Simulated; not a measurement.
ZrSe$_{2}$:
Space group P-3m1 (No. 164); a = b = 3.8006 Å, c = 6.8905 Å, α = β = 90.00°, γ = 120.00°

```tsv
atom	site	symmetry	x	y	z
Zr	1a	-3m.	0.0000	0.0000	0.0000
Se	2d	3m.	0.3333	0.6667	0.2296
```

Relaxed at zero pressure with PBE in a plane-wave PAW code.

Q: The volume is lowered by 9 % and shape and atoms relax at that volume. What pressure results, and how do the axes share the change?

A: 0.9 GPa; a -0.6 %, b -0.6 %, c -7.9 %; the energy rises by 5 meV/atom.

Q: The gap sampled on the k-mesh is 0.42 eV before. And after?

A: 0.29 eV.

Q: Give the new structure.

A: 
Space group P-3m1 (No. 164); a = b = 3.778 Å, c = 6.344 Å, α = β = 90.00°, γ = 120.00°

| atom | site | symmetry | x | y | z |
|---|---|---|---|---|---|
| Zr | 1a | -3m. | 0.0000 | 0.0000 | 0.0000 |
| Se | 2d | 3m. | 0.3333 | 0.6667 | 0.2502 |

The phase is kept; no other phase was compared at this pressure.

Symmetry was held in the PBE relaxation. The run is not spin-polarised. A crystal of weakly bound layers computed without a dispersion correction: the cell and the soft elastic constants depend strongly on that. Spin–orbit coupling is left out wherever it is not named.

Potentials: the later of the program's two PAW sets.
